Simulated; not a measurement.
ZnGe$_{2}$O:
```
ZnGe2O
1.0
    1.83001     1.05656     6.14760
   -1.83001     1.05656     6.14760
    0.00000    -2.11311     6.14760
Zn O Ge
1 1 2
Cartesian
  0.00000   0.00000  18.02274
  0.00000   0.00000  16.02112
  0.00000   0.00000   9.60726
  0.00000   0.00000   7.06599
```

Relaxed with r²SCAN. Special points in fractions of this cell's reciprocal vectors: Γ (0.000, 0.000, 0.000); T (0.500, 0.500, 0.500); H2 (0.814, 0.186, 0.500); H0 (0.500, -0.186, 0.186); L (0.500, 0.000, 0.000); S0 (0.343, -0.343, 0.000); S2 (0.657, 0.000, 0.343); F (0.500, 0.000, 0.500).

Task: List the band energies nearest the Fermi level at these points for r²SCAN (plane waves, PAW).

Result: In eV from the Fermi level; about four levels below and three above (degenerate sets whole), none deeper than 8.9 eV; points with the same levels are listed once.

| k | below | above |
|---|---|---|
| Γ | -5.50 -5.11 -5.11 -1.76 | 2.78 2.78 4.48 4.48 |
| T | -5.31 -5.10 -5.10 -1.48 | 1.91 2.56 2.56 |
| H2 | -5.24 -3.54 -2.61 -1.96 | 0.38 2.11 3.12 |
| L | -5.06 -4.51 -3.62 -0.75 | 0.74 2.34 3.50 |
| S0 | -5.28 -3.56 -2.68 -1.99 | 0.38 2.35 2.98 |
| F | -5.72 -3.61 -2.42 -0.97 | 0.92 1.93 2.60 |

Space group R3m. The start of the workflow was typed in or built on a structure type; neither database checked (COD, Materials Project) lists it. Whether it is the stable phase at ambient conditions was not checked. Symmetry was held in the r²SCAN relaxation; whether a distortion lowers the energy is not shown. The volume moved by 23 % from the start of the relaxation. Spin–orbit coupling is left out wherever it is not named.

Potentials: the earlier of the program's two PAW sets. The files were generated under PBE; for other functionals the program regenerates the frozen cores, and for LDA and PBEsol the local potential too.
